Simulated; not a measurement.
ZrSiO4:
```cif
data_O16Si4Zr4
_chemical_formula_sum 'Zr4 Si4 O16'
_space_group_name_H-M_alt 'I41/amd :1'
_space_group_IT_number 141
_space_group_name_Hall 'I 4bw 2bw -1bw'
_cell_length_a 6.62361
_cell_length_b 6.62361
_cell_length_c 5.98870
_cell_angle_alpha 90.000
_cell_angle_beta 90.000
_cell_angle_gamma 90.000
loop_
_atom_site_label
_atom_site_type_symbol
_atom_site_symmetry_multiplicity
_atom_site_Wyckoff_symbol
_atom_site_fract_x
_atom_site_fract_y
_atom_site_fract_z
_atom_site_occupancy
Zr1 Zr 4 a 0.00000 0.00000 0.00000 1
Si1 Si 4 b 0.00000 0.00000 0.50000 1
O1 O 16 h 0.31597 0.00000 0.07090 1
```
(The calculation used a cell of 12 atoms; values per cell refer to that cell.)

Relaxed with r²SCAN. r²SCAN (plane waves, PAW) gives a gap of 5.24 eV.

### Question
What gap does HSE06 give on the same cell (PAW)?

### Answer
6.45 eV, 1.21 eV more. The hybrid was solved on a coarser mesh and at special points; its gap is the smallest among all of these.

```csv
k,v1 r²SCAN,c1 r²SCAN,v1 HSE06,c1 HSE06
Γ,0.00,5.46,…,…
M,-0.78,5.96,…,…
X,-0.62,5.29,-0.64,6.51
P,-0.50,5.27,…,…
Z,-0.74,5.87,…,…
N,-0.17,5.42,-0.15,6.66
```

### Question
Top valence (v1) and lowest conduction level (c1) in eV from each method's valence maximum (which need not be a listed point): supply the withheld HSE06 values.

### Answer

- Z, v1 HSE06: -0.75
- Z, c1 HSE06: 7.14
- Γ, v1 HSE06: 0.00
- Γ, c1 HSE06: 6.73
- M, v1 HSE06: -0.79
- M, c1 HSE06: 7.24
- P, v1 HSE06: -0.52
- P, c1 HSE06: 6.47

Cost on shared cores: the r²SCAN run (SCF on a 6×6×6 mesh, then bands and DOS) about 4 core-minutes (a rough figure), the HSE06 run (SCF on 4×4×4, then a few points) about 8 core-minutes (a rough figure); the tasks are unlike.

Space group I4_1/amd. The cell was relaxed with r²SCAN under the symmetry of its start; of distortions, only those at the zone centre were tested. No spin polarisation was allowed. Scalar-relativistic: spin–orbit coupling is off unless named, which matters more the heavier the elements.

Potentials: the later of the program's two PAW sets.
